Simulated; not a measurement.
## Single run: KVF$_{3}$

Input:

```yaml
crystal:
  lattice:
    - [4.035843, 0.0, 0.0]
    - [0.0, 4.035843, 0.0]
    - [0.0, 0.0, 4.035843]
  atoms:
    - { symbol: K, position: [0.0, 0.0, 0.0] }
    - { symbol: F, position: [0.5, 0.5, 0.0] }
    - { symbol: F, position: [0.0, 0.5, 0.5] }
    - { symbol: F, position: [0.5, 0.0, 0.5] }
    - { symbol: V, position: [0.5, 0.5, 0.5] }
  symmetry: { tolerance: 0.0003 }
kpoints:
  mp_grid: { grid: [5, 5, 5], shift: [0, 0, 0] }
magnetization:
  spin_polarized: false
scf:
  occupations: { method: fermi_dirac }
hamiltonian:
  pseudopotentials: { kind: paw }
  xc: r2scan
  hubbard:
    projectors: all-electron-ortho-atomic
    sites: [{ species: V, l: d, u_eff: 6.01 }]
basis:
  ecutwfc: "29.4 Ry"
  ecutrho_ratio: 12
output:
  forces: true
  stress: true
  eigenvalues: true
  write_density: true
  write_potential: true
  elf: true
  volumetric_format: npy
```

Launch command:

```bash
dft run input.yaml --threads 1 --pin off --max-ram 2560MiB --backend cpu --events-out ev --progress --plain --runs-dir out
```

Origin of the cell: a known structure type with other elements, at an estimated volume, so it need not be a known compound.

The smearing width isn't typed, so it takes its default of 0.1 eV.

Output (shortened):

```
SCF iter   1: F=—  HF=-6892.699263 eV  Δρ=2.26e-1  dr2=3.19e1  dr2_τ=7.76e-1
SCF iter   2: F=—  HF=-6887.178800 eV  Δρ=6.24e-2  dr2=1.56e0  dr2_τ=5.10e-1
SCF iter   3: F=—  HF=-6887.474288 eV  Δρ=3.10e-2  dr2=5.82e-1  dr2_τ=2.18e-2
SCF iter   4: F=—  HF=-6887.612319 eV  Δρ=7.12e-3  dr2=4.52e-2  dr2_τ=1.65e-3
SCF iter   5: F=—  HF=-6887.612147 eV  Δρ=2.77e-3  dr2=5.30e-3  dr2_τ=3.78e-4
SCF iter   6: F=—  HF=-6887.613315 eV  Δρ=1.29e-3  dr2=6.73e-4  dr2_τ=9.50e-5
SCF iter   7: F=—  HF=-6887.613369 eV  Δρ=2.84e-4  dr2=6.82e-5  dr2_τ=5.17e-6
SCF iter   8: F=—  HF=-6887.613384 eV  Δρ=7.34e-5  dr2=8.88e-6  dr2_τ=2.86e-7
SCF iter   9: F=—  HF=-6887.613382 eV  Δρ=2.69e-5  dr2=7.32e-7  dr2_τ=3.16e-8
SCF iter  10: F=-6887.613382 eV  HF=-6887.613382 eV  Δρ=6.43e-6  dr2=2.36e-8  dr2_τ=3.43e-9
SCF 1 converged in 10 iterations: F = -6887.613382 eV  dr2 = 2.36e-8
SCF converged after 10 iterations
Free energy (F): -6887.613382 eV
Harris-Foulkes:  -6887.613382 eV  (|F-HF|=1.84e-8)
Internal energy: -6887.414988 eV  (E = F + TS)
E sigma→0 (E₀):  -6887.514185 eV
Entropy (-TS):   -0.198394 eV (-39.679 meV/atom)
Fermi energy:    10.161355 eV
--- Per-component energies (eV) ---
  E_band       = -421.233504
  E_kinetic    = 1218.858919
  E_local      = -3573.922014  (includes V_loc(G=0)·N_el)
  E_nonlocal   = 191.560377
  E_hartree    = 1427.176284
  E_xc         = -498.261918
  E_vxc        = -718.105988  (∫ρ·V_xc dr)
  E_hubbard    = 5.484852  (on-site DFT+U / exact-exchange correction)
  E_vhub       = 0.152590  (the Hubbard potential's part of the band-sum identity)
  E_paw        = -2521.725856  (= ΣΔE_a)
  E_vpaw       = -442.546055  (= ΣTr[D̂ρ^β])
  E_aug_tail   = -0.000046  (compensation charges beyond the density's cutoff)
  E_vtau       = 48.414517  (kinetic-family band-sum trace: ∫τ·v_τ [+ j·A + Jᵃ·Aᵃ] dr)
  E_ewald      = -3136.029446
  E_core_change = -0.556141  (= ΣΔE_core)
  E_smearing   = -0.198394  (= −TS)
  Σ components = -6887.613382   (vs F -6887.613382, Δ=0.00e0)
--- Forces (eV/Å), atoms counted from 1 ---
  atom   1  K     -0.000000     0.000000    -0.000000
  atom   2  F      0.000000     0.000000     0.000000
  atom   3  F      0.000000    -0.000000     0.000000
  atom   4  F      0.000000    -0.000000     0.000000
  atom   5  V      0.000000     0.000000    -0.000000
  max |Σ_I F_I| component: 0.0 eV/Å
--- Stress (GPa, compression-positive) ---
        4.104879      -0.000000       0.000000
       -0.000000       4.104879       0.000000
       -0.000000       0.000000       4.104879
  P = ⅓ Tr σ = 4.1049 GPa (41.049 kbar)
Occupation matrices written to <dir>
```

Caveats: no spin polarisation, so a magnetic state may lie lower; the cutoff lies below the datasets' advice; the k mesh is coarse if the cell is a metal.

Time: 4.8 s on 1 thread of Intel(R) Xeon(R) 6975P-C (Granite Rapids) (shared host), peak memory 0.89 GiB, from the program's own first density.
